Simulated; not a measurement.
PbF₄:
```
CELL_PARAMETERS angstrom
     -2.18915     2.18915     4.45734
      2.18915    -2.18915     4.45734
      2.18915     2.18915    -4.45734
ATOMIC_POSITIONS crystal
  F  0.22298 0.22298 0.00000
  F  0.77702 0.77702 0.00000
  F  0.50000 0.00000 0.50000
  F  0.00000 0.50000 0.50000
  Pb 0.00000 0.00000 0.00000
```

Relaxed with PBE. Special points in fractions of this cell's reciprocal vectors: Γ (0.000, 0.000, 0.000); X (0.000, 0.000, 0.500); P (0.250, 0.250, 0.250); N (0.000, 0.500, 0.000); M (0.500, 0.500, -0.500); S (0.310, 0.690, -0.310); S0 (-0.310, 0.310, 0.310); R (-0.121, 0.121, 0.500); G (0.500, 0.500, -0.121).

Q: List the band energies nearest the valence-band maximum at these points for the unnamed program at the PBE level (PAW).

A: In eV from the valence-band maximum; about four levels below and three above (degenerate sets whole), none deeper than 8.9 eV; … stands for higher levels left out; points with the same levels are listed once.

```json
[
 {"k": "Γ", "below": "-0.71 -0.71 -0.25 -0.25", "above": "2.04 10.43 …"},
 {"k": "X", "below": "-0.45 -0.34 -0.28 0.00", "above": "5.01 8.37 …"},
 {"k": "P", "below": "-0.54 -0.52 -0.09 -0.09", "above": "5.01 …"},
 {"k": "N", "below": "-0.56 -0.53 -0.38 -0.23", "above": "3.75 8.61 …"},
 {"k": "M", "below": "-0.68 -0.68 -0.12 -0.12", "above": "2.57 9.61 …"},
 {"k": "S", "below": "-0.59 -0.57 -0.31 -0.13", "above": "3.53 9.07 …"},
 {"k": "R", "below": "-0.59 -0.30 -0.28 -0.02", "above": "4.46 8.91 …"}
]
```

Space group I4/mmm. The workflow started from an entry of the Crystallography Open Database (COD). Whether it is the stable phase at ambient conditions was not checked. Symmetry was held in the PBE relaxation; its stability against distortions is not shown here. The volume lies over 15 % above that of the usual cell of this phase: another minimum, or an error of the functional. A crystal of weakly bound layers computed without a dispersion correction: the cell and the soft elastic constants depend strongly on that. Scalar-relativistic: spin–orbit coupling is off unless named, which matters more the heavier the elements.

Potentials: the later of the program's two PAW sets.
